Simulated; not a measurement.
Problem. Each is relaxed and computed with PBE in a plane-wave PAW code. Which is the only metal?
A) AlP, P6_422 (Al on 3c, P on 3d)
B) ZnIn2O4, I-4 (In on 2b, In on 2d, Zn on 2a, O on 8g)
C) InSe, P6_3/mmc (In on 4f, Se on 4f)
D) InP, P6_222 (In on 3c, P on 3d)

Solution. D, InP, P6_222 (In on 3c, P on 3d). InP: metal; AlP: gap 0.95 eV (indirect); ZnIn2O4: gap 0.88 eV (direct); InSe: gap 0.76 eV (direct). Constructed cells (a structure type filled with these elements, in neither database checked): ZnIn2O4, I-4 (In on 2b, In on 2d, Zn on 2a, O on 8g). Typed or built starts, not in the databases checked: InP, P6_222 (In on 3c, P on 3d); AlP, P6_422 (Al on 3c, P on 3d). Not the usual ambient phase: InP, P6_222 (In on 3c, P on 3d); AlP, P6_422 (Al on 3c, P on 3d). Weakly bound layers, chains or molecules computed without a dispersion correction, so cells and soft constants are ill determined: InSe, P6_3/mmc (In on 4f, Se on 4f). All cells were relaxed under the symmetry of their starts (and spin orders); stability against distortions was not tested throughout. Scalar-relativistic: spin–orbit coupling is off unless named, which matters more the heavier the elements.

Potentials: the earlier of the program's two PAW sets.
